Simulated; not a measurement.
Given:

AlAs:
```
CELL_PARAMETERS angstrom
      0.00000     2.83894     2.83894
      2.83894     0.00000     2.83894
      2.83894     2.83894     0.00000
ATOMIC_POSITIONS crystal
  As 0.75000 0.75000 0.75000
  Al 0.00000 0.00000 0.00000
```

This is the r²SCAN-relaxed structure. Tensor components refer to the Cartesian frame of this cell.

### Question
All from DFT-r²SCAN with PAW potentials, unless another level is named. Predict the Hill bulk and shear moduli.

### Answer
75.9 and 45.0 GPa.

### Question
Predict the piezoelectric stress constants (proper, relaxed ions, C/m²).

### Answer
e14 = e25 = e36 = 0.07.

### Question
Predict the elastic constants (relaxed ions, GPa).

### Answer
C11 = 117, C12 = 55.5, C44 = 58.2.

### Question
Give the highest zone-centre frequency (without LO–TO term).

### Answer
358 cm^-1.

Space group F-43m (zinc blende). Symmetry was held in the r²SCAN relaxation; phonons on a q-mesh show no instability.

Potentials: the later of the program's two PAW sets.
